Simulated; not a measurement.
According to LDA in a plane-wave PAW code, GaAs in the wurtzite structure (P6_3mc) relaxes to a = 3.948 Å, c = 6.510 Å. Ga has 4 nearest neighbours from 2.42 Å (tetrahedral); As has 4 nearest neighbours from 2.42 Å (tetrahedral). Against the elements it lies at -30 kJ/mol of atoms, with no fitted shifts.

It is gapped at this level: 0.50 eV (direct). The valence maximum lies at Γ and the conduction minimum at Γ. Electrons at the band edge weigh 0.032 mₑ (isotropic).

An equation-of-state fit gives a bulk modulus of 73.8 GPa. The relaxed-ion elastic constants in GPa are C11 = 141, C12 = 48.2, C13 = 31.2, C33 = 165, C44 = 36.6. The elastic constants imply a Debye temperature near 340 K. The phonon dispersion is stable (no imaginary branch). Without the LO–TO term the highest mode at Γ lies at 270 cm⁻¹.

The workflow started from a Materials Project entry (that database holds measured and hypothetical structures alike); the Crystallography Open Database copy checked does not list it. It is not the phase usual at ambient conditions (space group No. 216). Symmetry was held in the LDA relaxation. The references are the lowest solids computed at this level, not always the standard phases. Scalar-relativistic: spin–orbit coupling is off unless named, which matters more the heavier the elements.

Potentials: the later of the program's two PAW sets.
